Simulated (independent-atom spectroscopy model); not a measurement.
Calculated thin-foil intensities (RBEB ionisation, xraylib yields and rates) for an ideal detector. Only a fixed set of main lines is modelled (Kα, Kβ; from Sc Lℓ, Lη, Lα, Lβ1-4,6,15, Lγ1-3; from Gd Mα and Mβ, which are rough), and Siegbahn partners within 80 eV are merged at their weighted mean. Lines under 0.5 % are left out. Conditions: 100 keV beam, spectrum up to 10 keV.

**Question.** Every element of the compound shows at least one peak. Which elements are present, and in what ratio?

```
energy (keV)  relative intensity
       0.446                 6.4
       0.454                 2.1
       0.511                25.3
       0.518                 8.8
       0.525               100.0
       0.590                 2.2
       1.582                 2.6
       1.649                0.97
       1.806                65.3
       1.872                28.0
       1.943                 3.9
       2.622                58.9
       2.816                 4.8
       4.950                60.9
       5.427                 8.0
```

In this model the signal per atom, relative to the largest, is 0.932 for the peak at 4.950, 0.510 for the peak at 0.525, 1.00 for the peak at 1.806, 0.902 for the peak at 2.622.

**Answer.** SrVClO₃. Assignments: 0.446 V Lℓ, 0.454 V Lη, 0.511 V Lα1,2, 0.518 V Lβ1, 0.525 O Kα1,2, 0.590 V Lβ3,4, 1.582 Sr Lℓ, 1.649 Sr Lη, 1.806 Sr Lα1,2, 1.872 Sr Lβ1, 1.943 Sr Lβ3,4, 2.622 Cl Kα1,2, 2.816 Cl Kβ1,3, 4.950 V Kα1,2, 5.427 V Kβ1,3. Intensity over signal per atom gives V 60.9/0.932 ≈ 65, O 100.0/0.510 ≈ 200, Sr 65.3/1.00 ≈ 65, Cl 58.9/0.902 ≈ 65, in the ratio 1 : 3 : 1 : 1.
